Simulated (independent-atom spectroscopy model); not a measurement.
# X-ray reflectivity of BaTiO₃ / MoS₂ / CeO₂ / TiSi₂ / GaAs

Model calculation of the specular X-ray reflectivity by Parratt recursion with Névot-Croce roughness and Henke factors; no beam divergence or background; θ is the grazing angle of incidence, not 2θ. Photon energy 17479.3 eV; layers from the top.

```
 layer  density (g/cm³)  thickness (nm)  roughness of its top (nm)
BaTiO₃              5.2            3.81                       0.54
  MoS₂             4.41            20.9                        0.2
  CeO₂             6.97            2.71                       0.59
 TiSi₂             3.76            15.2                       0.38
  GaAs             5.32       substrate                       0.69
```

| θ (°) | log₁₀ R |
| --- | --- |
| 0.06 | -0.01 |
| 0.07 | -0.01 |
| 0.08 | -0.02 |
| 0.09 | -0.02 |
| 0.1 | -0.02 |
| 0.11 | -0.03 |
| 0.12 | -0.04 |
| 0.13 | -0.06 |
| 0.14 | -0.46 |
| 0.15 | -1.97 |
| 0.16 | -0.58 |
| 0.17 | -0.69 |
| 0.18 | -1.37 |
| 0.19 | -2.02 |
| 0.2 | -1.72 |
| 0.21 | -1.54 |
| 0.22 | -1.34 |
| 0.23 | -1.34 |
| 0.24 | -1.64 |
| 0.25 | -2.64 |
| 0.26 | -2.53 |
| 0.27 | -1.85 |
| 0.28 | -1.73 |
| 0.29 | -1.84 |
| 0.3 | -2.07 |
| 0.31 | -2.41 |
| 0.32 | -3.04 |
| 0.33 | -3.61 |
| 0.34 | -2.57 |
| 0.35 | -2.20 |
| 0.36 | -2.13 |
| 0.37 | -2.29 |
| 0.38 | -2.71 |
| 0.39 | -3.79 |
| 0.4 | -3.75 |
| 0.41 | -3.05 |
| 0.42 | -2.83 |
| 0.43 | -2.76 |
| 0.44 | -2.78 |
| 0.45 | -2.94 |
| 0.46 | -3.38 |
| 0.47 | -4.55 |
| 0.48 | -3.67 |
| 0.49 | -3.18 |
| 0.5 | -3.07 |
| 0.51 | -3.17 |
| 0.52 | -3.46 |
| 0.53 | -4.01 |
| 0.54 | -5.14 |
| 0.55 | -4.68 |

The reflectivity stays below one half from 0.14° on. Away from its ends the grid shows 7 minima deeper than 0.02 in log₁₀ R, and log₁₀ R is -4.7 at 0.55°.
